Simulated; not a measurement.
# Data sheet: Si (DFT)

Si:
Space group Ia-3 (No. 206); a = b = c = 6.603 Å, α = β = γ = 90.00°

```csv
atom,site,symmetry,x,y,z
Si,16c,.3.,0.1022,0.1022,0.1022
```
(The calculation used a cell of 8 atoms; values per cell refer to that cell.)

Space group Ia-3 (No. 206); conventional cell a = b = c = 6.6031 Å, α = β = γ = 90.00°.

Method: PBEsol in a plane-wave PAW code. The cell and atoms are relaxed at this level. Other levels are named where they apply.

Cell and energy:

```json
{
 "volume_per_atom": "17.99 Å³",
 "density": "2.59 g/cm³"
}
```

Electronic structure:

```json
{
  "electronic_character": "metallic (no gap)",
  "Density of states at the Fermi level": "0.09 states/eV per atom (mean over ±0.08 eV)"
}
```

Mechanics:

```json
{
  "Bulk modulus (Birch–Murnaghan fit)": "90.0 GPa",
  "Pressure derivative B′": "4.1",
  "Elastic constants (relaxed ions, GPa)": "C11 = 171, C12 = 49.6, C44 = 60.6",
  "mechanical_stability": "stable (all eigenvalues of C positive)",
  "hill_bulk_and_shear_moduli": "90.2 and 60.7 GPa",
  "Young's modulus": "149 GPa",
  "Poisson's ratio": "0.23",
  "debye_temperature_from_the_elastic_constants": "609 K"
}
```

Phonons:

```json
{
 "highest_zone_centre_frequency": "456 cm^-1",
 "zone_centre_stability": "no imaginary mode at Γ",
 "dynamical_stability_on_the_path": "stable (no imaginary branch)",
 "zero_point_energy": "55.5 meV/atom",
 "Vibrational entropy at 300 K": "22.3 J/(K·mol of atoms)"
}
```

The workflow started from an entry of the Crystallography Open Database (COD), which files this formula under 3 space groups. It is not the phase usual at ambient conditions (space group No. 227). Symmetry was held in the PBEsol relaxation. As this level gives no gap, shear constants depend on the k-mesh and smearing (Fermi–Dirac, 0.1 eV here). As this level gives no gap, phonon frequencies hold no LO–TO term and depend on the k-mesh and smearing (Fermi–Dirac, 0.1 eV here).

Potentials: the earlier of the program's two PAW sets. The files were generated under PBE; for other functionals the program regenerates the frozen cores, and for LDA and PBEsol the local potential too.
